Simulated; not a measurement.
NaSnN:
```cif
data_N2Na2Sn2
_chemical_formula_sum 'Sn2 Na2 N2'
_space_group_name_H-M_alt 'P63mc'
_space_group_IT_number 186
_space_group_name_Hall 'P 6c -2c'
_cell_length_a 3.33150
_cell_length_b 3.33150
_cell_length_c 10.88102
_cell_angle_alpha 90.000
_cell_angle_beta 90.000
_cell_angle_gamma 120.000
loop_
_atom_site_label
_atom_site_type_symbol
_atom_site_symmetry_multiplicity
_atom_site_Wyckoff_symbol
_atom_site_fract_x
_atom_site_fract_y
_atom_site_fract_z
_atom_site_occupancy
Sn1 Sn 2 a 0.00000 0.00000 0.00114 1
Na1 Na 2 b 0.33333 0.66667 0.24440 1
N1 N 2 b 0.66667 0.33333 0.09910 1
```

Relaxed at zero pressure with r²SCAN (plane waves, PAW).

### Question
The volume is lowered by 3 % and shape and atoms relax at that volume. What pressure results, and how do the axes share the change?

### Answer
1.8 GPa; a -0.7 %, b -0.7 %, c -1.6 %; the energy rises by 3 meV/atom.

### Question
The gap sampled on the k-mesh is 1.48 eV before. And after?

### Answer
1.63 eV.

### Question
Give the new structure.

### Answer

Space group P6₃mc (No. 186); a = 3.307 Å, b = 3.307 Å, c = 10.709 Å, α = 90.00°, β = 90.00°, γ = 120.00°

```csv
atom,site,symmetry,x,y,z
Sn,2a,3m.,0.0000,0.0000,0.4998
Na,2b,3m.,0.3333,0.6667,0.2454
N,2b,3m.,0.6667,0.3333,0.0995
```

The phase is kept; no other phase was compared at this pressure.

Space group P6_3mc. The workflow started from an entry of the Crystallography Open Database (COD, 220 K). Whether it is the stable phase at ambient conditions was not checked. The cell was relaxed with r²SCAN under the symmetry of its start; whether a distortion lowers the energy is not shown. Scalar-relativistic: spin–orbit coupling is off unless named, which matters more the heavier the elements.

Potentials: the later of the program's two PAW sets.
